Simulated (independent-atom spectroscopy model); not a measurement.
Calculated for a thin film: kinematic factor at the mean atomic weight, Rutherford cross section in the laboratory frame with L'Ecuyer screening, area = atoms × cross section. Energy loss, isotope splitting and nuclear resonances are left out, resolution is ideal, and atoms about as light as the ion give no peak. Conditions: 2 MeV ⁴He ions, scattering angle 150°.

Question: Every element of the compound shows at least one peak. Which elements are present, and in what ratio?

| energy (keV) | relative intensity |
| --- | --- |
| 1075 | 1.5 |
| 1252 | 38.5 |
| 1628 | 22.4 |
| 1690 | 100.0 |

In this model the signal per atom, relative to the largest, is 0.0910 for the peak at 1075, 0.165 for the peak at 1252, 0.673 for the peak at 1628, 1.00 for the peak at 1690.

Answer: Y₆MgGe₂S₁₄. Assignments: 1075 Mg, 1252 S, 1628 Ge, 1690 Y. Intensity over signal per atom gives Mg 1.5/0.0910 ≈ 17, S 38.5/0.165 ≈ 230, Ge 22.4/0.673 ≈ 33, Y 100.0/1.00 ≈ 100, in the ratio 1 : 14 : 2 : 6.
